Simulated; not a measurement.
## How the vibrations of Si2SnGe change with volume

Level of theory: DFT PBE, scalar-relativistic, plane waves, PAW. Plane waves to 420 eV; Γ-centred k mesh 10×10×6; Gaussian smearing of 0.01 eV. No spin polarisation. Phonons by linear response, acoustic sum rule imposed.

Equilibrium structure at this level:
```cif
data_structure
_symmetry_space_group_name_H-M 'P-4m2'
_symmetry_Int_Tables_number 115
_cell_length_a 4.1210
_cell_length_b 4.1210
_cell_length_c 5.8591
_cell_angle_alpha 90.000
_cell_angle_beta 90.000
_cell_angle_gamma 90.000
_cell_volume 99.50
loop_
_atom_site_label
_atom_site_type_symbol
_atom_site_symmetry_multiplicity
_atom_site_Wyckoff_symbol
_atom_site_fract_x
_atom_site_fract_y
_atom_site_fract_z
_atom_site_occupancy
Si1 Si 2 g 0.50000 0.00000 0.76835 1
Sn1 Sn 1 d 0.00000 0.00000 0.50000 1
Ge1 Ge 1 b 0.50000 0.50000 0.00000 1
```

The cell was built by swapping an element in a database structure (itself possibly hypothetical) and relaxing; it need not be the stable form of this composition. Spin–orbit coupling is left out, which matters for heavy elements.

Cells at 0.98 and 1.02 times the equilibrium volume were relaxed in shape and atoms as far as symmetry leaves them free; γ = −d ln ν / d ln V, modes matched by rank.

Question: Give the optical frequencies at Γ (cm⁻¹) at the three volumes and the mode Grüneisen parameters.

Answer:
| 0.98 V | V | 1.02 V | γ | degeneracy |
| --- | --- | --- | --- | --- |
| 77 | 80 | 81 | -1.39 | 2 |
| 204 | 200 | 195 | 1.07 | 1 |
| 341 | 331 | 321 | 1.44 | 2 |
| 364 | 356 | 348 | 1.10 | 1 |
| 369 | 361 | 353 | 1.05 | 2 |
| 373 | 365 | 358 | 1.02 | 1 |

Question: What pressures hold the two strained cells, and what bulk modulus follows?

Answer: 1.33 GPa at 0.98 V and -1.19 GPa at 1.02 V, so B = −dP/d ln V ≈ 63 GPa.

Question: How does the gap respond?

Answer: It is 0.14, 0.10 and 0.05 eV at 0.98, 1 and 1.02 V: dE_g/d ln V = -2.3 eV.

Wall-clock times, where recorded: PBE cell relaxation (4 atoms), 29 s; PBE fixed-volume relaxation (2 runs, 4 atoms), 39 to 41 s each; PBE phonon run (3 runs), 1.9 to 2.3 min each. They ran on 2 threads of Arm Neoverse V2 or virtual AMD Turin (Zen 5). Launch command: `dft run input.yaml --threads 2 --pin off --max-ram 6144MiB --backend cpu --events-out ev --progress --plain --runs-dir out`. The times give a sense of scale, and aren't a controlled comparison. The hosts were shared, and the program was a development build.
